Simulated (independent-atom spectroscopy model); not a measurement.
X-ray reflectivity of Ga₂O₃ / Si

Model calculation of the specular X-ray reflectivity by Parratt recursion with Névot-Croce roughness and Henke factors; no beam divergence or background; θ is the grazing angle of incidence, not 2θ. Photon energy 8047.8 eV; layers from the top.

```
layer  density (g/cm³)  thickness (nm)  roughness of its top (nm)
Ga₂O₃             5.63            2.69                       0.68
   Si             2.33       substrate                       0.57
```

(θ (°), log₁₀ R): (0.100, -0.01), (0.150, -0.01), (0.200, -0.03), (0.250, -0.58), (0.300, -0.95), (0.350, -1.19), (0.400, -1.39), (0.450, -1.56), (0.500, -1.72), (0.550, -1.86), (0.600, -2.00), (0.650, -2.13), (0.700, -2.27), (0.750, -2.40), (0.800, -2.53), (0.850, -2.67), (0.900, -2.81), (0.950, -2.95), (1.000, -3.10), (1.050, -3.25), (1.100, -3.41), (1.150, -3.57), (1.200, -3.75), (1.250, -3.93), (1.300, -4.13), (1.350, -4.35), (1.400, -4.58), (1.450, -4.84), (1.500, -5.14), (1.550, -5.49), (1.600, -5.90), (1.650, -6.35), (1.700, -6.51), (1.750, -6.30), (1.800, -6.10), (1.850, -5.96), (1.900, -5.88), (1.950, -5.84), (2.000, -5.83), (2.050, -5.85), (2.100, -5.88), (2.150, -5.92), (2.200, -5.98), (2.250, -6.05), (2.300, -6.13), (2.350, -6.22), (2.400, -6.32), (2.450, -6.43), (2.500, -6.55), (2.550, -6.68)

The reflectivity stays below one half from 0.25° on. Away from its ends the grid shows 1 minimum deeper than 0.02 in log₁₀ R, and log₁₀ R is -6.7 at 2.55°.
